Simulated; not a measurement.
A short materials screen. When phonons scatter at every half wavelength, the thermal conductivity falls to a floor that sound speeds and atom density alone fix.

The yardstick is MgO. High-temperature limit of the Cahill–Pohl model. A layer 5 nm thick carries 1 GW/m².

Methods, by column: v_l, v_t, Young's modulus: PBEsol, elastic tensor, Hill average; volume per atom: PBEsol, relaxed cell; gap: PBEsol.

Runs started from generated or typed cells of the structure named: MgO. Whether these are the forms stable at ambient conditions was not checked: LiC (Immm, oI8); Li3OBr (anti-perovskite). No claim is made that these are known or stable phases: Nb2O5 (C2/m, mS14). Spin–orbit coupling is left out unless named; it moves the gap of Nb2O5 (C2/m, mS14), Li3OBr (anti-perovskite) by under 0.05 eV.

| crystal | v_l (km/s) | v_t (km/s) | V (Å³/atom) | Young's modulus (GPa) | E_g (eV) |
|---|---|---|---|---|---|
| Nb2O5 (C2/m, mS14) | 7.18 | 3.44 | 13.90 | 145 | 2.17 |
| LiC (Immm, oI8) | 7.77 | 4.64 | 11.38 | 72.8 | 3.16 |
| Li3OBr (anti-perovskite) | 5.73 | 3.49 | 12.20 | 93.4 | 4.32 |
| MgO (rock salt), reference | 9.53 | 5.92 | 9.36 | 298 | 4.62 |

Definitions used: κ_min = k_B n^(2/3)(v_l + 2v_t)/2.48 = 0.5567 (v_l + 2v_t)/V^(2/3); drop = flux × thickness/κ_min; relative value = κ_min/κ_min,ref.

Q: Compute κ_min, temperature drop and relative κ_min for LiC (Immm, oI8), showing the steps.

A: 
- κ_min = 0.5567 × (7.77 + 2 × 4.64)/11.38^(2/3) = 1.876 W/(m·K)
- temperature drop: 1 GW/m² × 5 nm/1.876 = 2.7 K
- relative κ_min: 1.876/2.679 = 0.70

Q: Which order results for relative κ_min (lowest first)?

A: The same steps for every row:

| crystal | κ_min (W/(m·K)) | temperature drop (K) | κ_min (relative) |
|---|---|---|---|
| Nb2O5 (C2/m, mS14) | 1.354 | 3.7 | 0.51 |
| LiC (Immm, oI8) | 1.876 | 2.7 | 0.70 |
| Li3OBr (anti-perovskite) | 1.335 | 3.7 | 0.50 |
| MgO (rock salt), reference | 2.679 | 1.9 | 1.00 |

Ranking by relative κ_min, lowest first: Li3OBr (anti-perovskite) (0.50 ± 0.011) ≈ Nb2O5 (C2/m, mS14) (0.51 ± 0.011), LiC (Immm, oI8) (0.70 ± 0.016), MgO (1.00 ± 0.022). The ± follows from allowances picked for this note (v_l 3 %, v_t 3 %, volume per atom 1 %), carried to first order and added in quadrature, each row's own inputs moving alone; ≈ joins neighbours closer than their two ± added in quadrature. On this figure 3 of 3 candidates do clearly better than the reference.

κ_min estimates the floor for disordered forms near or above the Debye temperature; it is no prediction for the crystal, which as a rule conducts more, and far more where bonds are stiff. Only crystals with gaps over 1.2 eV at this level were drawn, so that electrons carry little heat when undoped. Where several phases of a formula are at hand, those over 0.1 eV/atom above the lowest were not drawn (by r²SCAN where it compared them, else by the largest value; a layered or molecular lowest phase counts only with a dispersion term); other phases could lie lower still. Crystals of Pb, Bi, Tl or Hg, those whose gap spin–orbit coupling moves by over 0.3 eV, and those of Te, I or Sb with no such test at hand were not drawn. The rows are a sample and no shortlist: familiar crystals first, some related and some not, whatever their agreement with measurement; tables with many equal figures were not kept. Limits of the draw: no hydrogen; for moduli and speeds, an anisotropy index under 2.5, no layered crystals; no unfamiliar magnets, and cubic perovskites only if shown or known to be stable. As a rule kept out of such tables: 4f compounds, open-shell compounds run without a Hubbard term, cells found unstable in the tests at hand, cells close to a higher symmetry, and runs set to a pressure or over 12 % in volume from the crystal's fullest run.
